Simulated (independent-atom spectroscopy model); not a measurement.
**CaH₂F₄: electron backscattering and penetration**

Material: CaH₂F₄, density 2.661 g/cm³ (from a DFT-relaxed cell). Monte Carlo simulation with 6000 electron tracks, free-atom Dirac elastic cross sections and the Joy-Luo stopping power; no straggling, secondaries or channelling.

Beam tilt 45° from the normal.

| beam (keV) | backscatter coefficient | mean exit energy / beam energy | depth holding 99 % of tracks (nm) | median deposition depth (nm) | radius holding 90 % of exits (nm) |
| --- | --- | --- | --- | --- | --- |
| 10 | 0.25 | 0.65 | 900 | 290 | 640 |
| 15 | 0.24 | 0.65 | 1800 | 580 | 1300 |
| 50 | 0.25 | 0.65 | 15000 | 4800 | 11000 |

Run: 1.8 s of CPU time on 1 thread of Intel(R) Xeon(R) Processor @ 2.60GHz (shared host), peak memory 0.87 GiB.
